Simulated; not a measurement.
## Polymorphs of TbBr₃

Theory: DFT PBE, scalar-relativistic, plane waves, PAW, and for the lanthanide a 4f-in-core norm-conserving potential. Settings: cutoff 690 eV, Γ-centred meshes spaced at most about 0.3 Å⁻¹, and about 0.25 Å⁻¹ or finer for metals (2π included), Gaussian smearing. No spin polarisation.

Energies over the elements count from the elements' standard structures at the same level, with no fitted energy shifts. The references include crystalline Br.

All energies are static (0 K, no zero-point motion). Only the structures computed here compete, so a lower one can exist. Kohn–Sham gaps at this level usually fall short of measured ones. The reference form of Br is held partly by dispersion forces, which this level lacks.

Invented guesses were relaxed alike, and ends that match in structure were merged. ΔE counts from the first row. Coordination counts Br atoms around Tb (those within 1.25 times the shortest such distance or 1.15 times the sum of covalent radii; a plus sign parts nearer from farther groups). The ends were matched against large subsets of the Crystallography Open Database and the Materials Project, so a missing match doesn't prove that a structure is unreported.

```csv
#,reached from,type and space group,atoms,Å³/atom,coordination,ΔE (meV/atom),gap on mesh (eV),in databases
1,Tb3Pr type (I4/mmm),I4/mmm (No. 139),4,25.3,Tb 12,0,1.36,no match
2,LaMg3 type (Fm-3m),"BiF3 (D0_3), Fm-3m (No. 225)",4,25.3,Tb 8+6,11,1.64,no match
3,"Fe3Cu type (Cmmm), changed on relaxing",P4/mmm (No. 123),4,25.7,Tb 8+2,67,0.00,no match
4,YPb3 type (Pm-3m),Pm-3m (No. 221),4,26.2,Tb 12,210,0.41,no match
5,random cell,Im-3m (No. 229),4,31.3,Tb 6,411,0.26,no match
```

The lowest: Space group I4/mmm (No. 139), tetragonal, a = 4.883 Å, c = 8.495 Å. Tb is surrounded by 8 Br at 3.24 Å and 4 Br at 3.45 Å; Br on a site of symmetry -4m2 has 4 Br at 3.24 Å, 4 Tb at 3.24 Å and 4 Br at 3.45 Å; Br on a site of symmetry 4/mmm is surrounded by 8 Br at 3.24 Å and 4 Tb at 3.45 Å. Its energy over the elements is −1.266 eV/atom. It lies below the elements, which doesn't yet make it stable against other compounds or structures. An observed structure of this formula, if there is one, may be missing.

```
Tb Br
1.0
    -2.44168    2.44168    4.24753
     2.44168   -2.44168    4.24753
     2.44168    2.44168   -4.24753
Tb Br
1 3
Direct
  0.00000 0.00000 0.00000
  0.75000 0.25000 0.50000
  0.25000 0.75000 0.50000
  0.50000 0.50000 0.00000
```

The second: Space group Fm-3m (No. 225), cubic, a = 7.399 Å. Tb is surrounded by 8 Br at 3.20 Å and 6 Br at 3.70 Å; around Br on a site of symmetry m-3m lie 8 Br at 3.20 Å and 6 Tb at 3.70 Å; Br on a site of symmetry -43m has 4 Br at 3.20 Å, 4 Tb at 3.20 Å and 6 Br at 3.70 Å. Counting Br atoms around Tb, the first has Tb 12 and the second has Tb 8+6. Cells relaxed within their symmetry can be saddle points. Some candidate types were left out of the draw beforehand, so a known form may be missing.

The lanthanide is trivalent by construction, without f bands, f moments or other valences. The reference runs of the other elements, and any phases without the lanthanide, used 420 eV, which shifts energies against them by under 10 meV/atom. The lanthanide's reference is the lowest of its hcp, dhcp and fcc cells.
